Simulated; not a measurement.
An acoustic mirror alternates quarter-wave layers of high and low impedance; the larger the ratio, the fewer layers.

Si serves as the reference. Each row is paired with the reference. Frequency 6 GHz, 4 pairs, polycrystalline averages.

Where the numbers come from: density: PBE, relaxed cell; longitudinal speed: PBE, elastic tensor, Hill average.

Started from generated or typed cells, with no claim that the phase is known: 4H-CdS; 6H-CdSe. Runs started from generated or typed cells of the structure named: ZnSe; Si; bcc Cr; hcp Ru. Whether these are the forms stable at ambient conditions was not checked: SiC (P6₃mc, hP16); ZnS (P6₃mc, hP16). Magnetic states: FePt ferromagnetic, the lowest of the collinear orders tried; bcc Cr antiferromagnetic, the lowest of the collinear orders tried. Spin–orbit coupling is left out unless named.

| crystal | density (g/cm³) | v_l (km/s) |
|---|---|---|
| 4H-CdS | 4.61 | 4.08 |
| Ti3Al (P6₃/mmc) | 4.24 | 6.66 |
| 6H-CdSe | 5.34 | 3.48 |
| SiC (P6₃mc, hP16) | 3.17 | 12.05 |
| LiNbO3 | 4.51 | 6.26 |
| ZnSe (zinc blende) | 5.09 | 4.28 |
| FePt (P4/mmm) | 14.87 | 4.67 |
| Si (diamond type), reference | 2.28 | 8.69 |
| ZnS (P6₃mc, hP16) | 4.01 | 5.32 |
| bcc Cr | 7.34 | 6.86 |
| hcp Ru | 12.19 | 6.85 |
| LaScO3 (Pnma) | 5.69 | 6.74 |
| Be2C (Fm-3m) | 2.46 | 14.38 |

Working rules: Z = ρ v_l; layer = v_l/4f; ratio = larger Z over smaller Z; isolation ≈ 20 × 4 × log₁₀(ratio), up to a constant set by the substrate.

Compute impedance, quarter wave, impedance ratio and isolation for ZnS (P6₃mc, hP16), showing the steps.


Z = 4.01 × 5.32 = 21.33 MRayl; quarter wave: 5.32 km/s/(4 × 6 GHz) = 222 nm; impedance ratio: larger of 21.33/19.81 and its inverse = 1.077; isolation: 20 × 4 × log₁₀(1.077) = 3 dB.

Put the candidates in order of impedance ratio, highest first.

The same steps for every row:

```
crystal                       impedance (MRayl)  quarter wave (nm)  impedance ratio  isolation (dB)
----------------------------  -----------------  -----------------  ---------------  --------------
4H-CdS                                    18.81                170            1.053               2
Ti3Al (P6₃/mmc)                           28.24                278            1.426              12
6H-CdSe                                   18.58                145            1.066               2
SiC (P6₃mc, hP16)                         38.20                502            1.928              23
LiNbO3                                    28.23                261            1.425              12
ZnSe (zinc blende)                        21.79                178            1.100               3
FePt (P4/mmm)                             69.44                195            3.505              44
Si (diamond type), reference              19.81                362            1.000               0
ZnS (P6₃mc, hP16)                         21.33                222            1.077               3
bcc Cr                                    50.35                286            2.542              32
hcp Ru                                    83.50                285            4.215              50
LaScO3 (Pnma)                             38.35                281            1.936              23
Be2C (Fm-3m)                              35.37                599            1.785              20
```

Ranking by impedance ratio, highest first: hcp Ru (4.215 ± 0.27), FePt (3.505 ± 0.22), bcc Cr (2.542 ± 0.16), LaScO3 (1.936 ± 0.12) ≈ SiC (P6₃mc, hP16) (1.928 ± 0.12) ≈ Be2C (1.785 ± 0.11), Ti3Al (1.426 ± 0.091) ≈ LiNbO3 (1.425 ± 0.091), ZnSe (1.100 ± 0.070) ≈ ZnS (P6₃mc, hP16) (1.077 ± 0.069) ≈ 6H-CdSe (1.066 ± 0.068) ≈ 4H-CdS (1.053 ± 0.067). The ± follows from allowances picked for this note (density 4 %, longitudinal speed 5 %), carried to first order and added in quadrature, each row's own inputs moving alone; ≈ joins neighbours closer than their two ± added in quadrature.

Sputtered films are textured or amorphous and softer than these crystals; shear waves need a mirror of their own. Where several phases of a formula are at hand, those over 0.1 eV/atom above the lowest were not drawn (by r²SCAN where it compared them, else by the largest value; a layered or molecular lowest phase counts only with a dispersion term); other phases could lie lower still. Rows are a sample by related chemistry or structure, familiar materials first, kept where one row at least reaches a ratio of 2.5. Limits of the draw: impedance over 8 MRayl; for moduli and speeds, an anisotropy index under 2.5, no layered crystals; no unfamiliar magnets, and cubic perovskites only if shown or known to be stable. As a rule kept out of such tables: 4f compounds, open-shell compounds run without a Hubbard term, cells found unstable in the tests at hand, cells close to a higher symmetry, and runs set to a pressure or over 12 % in volume from the crystal's fullest run.
